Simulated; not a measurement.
S on an O site in BaTiO3


The relaxed host crystal (Kohn–Sham gap 2.14 eV):

```xyz
5
Lattice="3.9499 0.0000 0.0000 0.0000 2.8285 2.8387 0.0000 -2.8285 2.8387" Properties=species:S:1:pos:R:3 pbc="T T T"
Ba    0.0000    0.0000    0.0206
Ti    1.9750    0.0000    2.9322
O     1.9750    1.3892    4.1779
O     1.9750   -1.3892    4.1779
O     0.0000    0.0000    2.7705
```

Supercell of 30 atoms, rows of the matrix [[1,-1,-1],[-1,-1,-1],[0,1,-2]] times the cell vectors; S on an O site at (0.500, 0.981, 0.490) in fractions of the cell above. Atoms are relaxed at the host's cell.

How does the lattice relax around the defect, and where do the electrons go?

Distances from the S atom (Å), by shell of the perfect crystal:

```csv
shell,perfect crystal,"relaxed, charge 0"
1 Ti,1.87,2.23
1 Ti,2.15,2.25
2 Ba,2.78,2.83
5 O,2.81 (2.78 to 2.83),2.91 (2.89 to 2.92)
```

```json
{"charge": "0", "gap of the cell on the mesh (eV)": "1.80", "carriers": "none in the bands"}
```

On this mesh the host's own supercell has a gap of 2.32 eV.

Formation energy of the neutral defect: 4.45 eV, taking atoms from and to the elements' standard states (no corrections for gases), so it belongs to those chemical potentials alone.

Caveats: semilocal functionals make gaps too small, which shifts levels too; small supercell, so energies and levels can be off by tenths of an eV; the atoms kept the symmetry of the start, so a distorted state could lie lower.

Timing: 4 of the runs behind this (inputs of 5 to 30 atoms) took 4.1 to 32 s of wall time each, on 8 threads of Arm Neoverse V2. Launch command: `dft run input.yaml --threads 8 --pin off --max-ram 16384MiB --backend cpu --events-out ev --progress --plain --runs-dir out`. The machines were shared, and the program was a development build.
